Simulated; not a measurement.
ZrO₂ (Pca2_1), relaxed and computed with several functionals (plane waves, PAW).

```
functional  a (Å)  c (Å)  V (Å³/atom)  gap (eV)
----------  -----  -----  -----------  --------
r²SCAN      5.287  5.098        11.39      4.40
HSE06       5.268  5.083        11.29      5.54
PBEsol      5.257  5.070        11.22      3.86
LDA         5.213  5.030        10.96      3.88
```

All cells were relaxed under the symmetry of their starts (and spin orders); stability against distortions was not tested throughout. Rows with no word on spin ran without spin polarisation. Spin–orbit coupling is left out wherever it is not named.

Potentials: the later of the program's two PAW sets.

The program is a plane-wave DFT code.
